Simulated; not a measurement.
A starting guess for Al:

```xyz
8
Lattice="5.0916 0.0000 0.0000 0.0000 5.0916 0.0000 0.0000 0.0000 5.0916" Properties=species:S:1:pos:R:3 pbc="T T T"
Al     0.0000     0.0000     0.0000
Al     2.5458     2.5458     2.5458
Al     1.2729     0.0000     2.5458
Al     3.8187     0.0000     2.5458
Al     2.5458     1.2729     0.0000
Al     2.5458     3.8187     0.0000
Al     0.0000     2.5458     1.2729
Al     0.0000     2.5458     3.8187
```

Question: What pressure does r²SCAN (plane waves, PAW) find here?

Answer: -0.9 GPa.

Question: Cell and atoms are relaxed under the start's symmetry. What changes?

Answer: The volume shrinks by 1.1 % and the energy changes by -1 meV/atom; space group Pm-3n. Structure at the end of this first relaxation, on a coarse k-mesh:
```xyz
8
Lattice="5.0735 0.0000 0.0000 0.0000 5.0735 0.0000 0.0000 0.0000 5.0735" Properties=species:S:1:pos:R:3 pbc="T T T"
Al     0.0000     0.0000     0.0000
Al     2.5367     2.5367     2.5367
Al     1.2684     0.0000     2.5367
Al     3.8051     0.0000     2.5367
Al     2.5367     1.2684     0.0000
Al     2.5367     3.8051     0.0000
Al     0.0000     2.5367     1.2684
Al     0.0000     2.5367     3.8051
```

The start of the workflow was typed in or built on a structure type; neither database checked (COD, Materials Project) lists it. It is not the phase usual at ambient conditions (space group No. 225). The r²SCAN relaxation kept the symmetry of its start; whether a distortion lowers the energy is not shown.

Potentials: the later of the program's two PAW sets.
